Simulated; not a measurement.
SnS$_{2}$ (CdI2 type)

```yaml
crystal:
  lattice:
    - [3.66087, 0.00000, 0.00000]
    - [-1.83044, 3.17041, 0.00000]
    - [0.00000, 0.00000, 5.96417]
  atoms:
    - { symbol: Sn, position: [0.00000, 0.00000, 0.00000] }
    - { symbol: S, position: [0.33333, 0.66667, 0.24555] }
    - { symbol: S, position: [0.66667, 0.33333, 0.75445] }
```

In this cell atom 1 (Sn, nearest neighbour S at 2.571 Å; its periodic images, 3.7 Å or more away, move with it) is moved by s towards the nearest neighbour, unit vector (0.712, 0.411, -0.570); all other atoms and the cell stay fixed.

All values below come from r2SCAN+rVV10 (plane waves to 500 eV, PAW, scalar-relativistic). k mesh 8×8×5 (Γ-centred), Fermi-Dirac smearing 0.05 eV. The energy includes the smearing's −TS. SnS2 was relaxed with its symmetry unable to fall. The zero of ΔE is the undisplaced structure.

```tsv
s (Å)	ΔE (meV/cell)
-0.260	withheld
-0.208	238
-0.156	131
-0.104	57
-0.052	14
0.000	0
0.052	14
0.104	57
0.156	131
0.208	238
0.260	withheld
```

Fit an even polynomial form (powers 2, 4) to the given rows and predict ΔE at s = 0.260.

Least squares on the 9 given rows: ΔE = (5214)·s² + (6657)·s⁴, in meV/cell with s in Å; root-mean-square residual 0.1 meV/cell. At 0.260 the fit gives 383 meV/cell; the calculation gives 385 meV/cell, so the extrapolation is off by -2 (-0.5 %). The quadratic term alone would give 352 meV/cell.

(A displaced cell: forces are minus the slopes of the energy, force constants its curvatures, and phonons follow from these.)
